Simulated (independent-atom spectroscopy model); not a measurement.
## X-ray reflectivity of Ni / InP

Model calculation of the specular X-ray reflectivity by Parratt recursion with Névot-Croce roughness and Henke factors; no beam divergence or background; θ is the grazing angle of incidence, not 2θ. Photon energy 6930.3 eV; layers from the top.

```tsv
layer	density (g/cm³)	thickness (nm)	roughness of its top (nm)
Ni	8.63	2.13	0.46
InP	4.81	substrate	0.71
```

(θ (°), log₁₀ R): (0.100, -0.01), (0.150, -0.02), (0.200, -0.03), (0.250, -0.04), (0.300, -0.08), (0.350, -0.26), (0.400, -0.65), (0.450, -0.91), (0.500, -1.10), (0.550, -1.27), (0.600, -1.41), (0.650, -1.54), (0.700, -1.66), (0.750, -1.77), (0.800, -1.88), (0.850, -1.99), (0.900, -2.09), (0.950, -2.19), (1.000, -2.29), (1.050, -2.39), (1.100, -2.48), (1.150, -2.58), (1.200, -2.68), (1.250, -2.78), (1.300, -2.88), (1.350, -2.98), (1.400, -3.08), (1.450, -3.18), (1.500, -3.28), (1.550, -3.38), (1.600, -3.48), (1.650, -3.59), (1.700, -3.69), (1.750, -3.80), (1.800, -3.90), (1.850, -4.00), (1.900, -4.10), (1.950, -4.20), (2.000, -4.30), (2.050, -4.39)

The reflectivity stays below one half from 0.4° on. Away from its ends the grid shows no minima deeper than 0.02 in log₁₀ R, and log₁₀ R is -4.4 at 2.05°.
